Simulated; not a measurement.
Q: AlB2 in space group P6/mmm (No. 191; Al on 1a, B on 2d) is relaxed with r²SCAN (plane waves, PAW). What lattice parameters of the conventional cell result?

A: a = 2.995 Å, c = 3.262 Å.

Q: Is it a metal or does it have a gap at this level?

A: No gap at this level.

The r²SCAN relaxation kept the symmetry of its start; of distortions, only those at the zone centre were tested.

Potentials: the later of the program's two PAW sets.
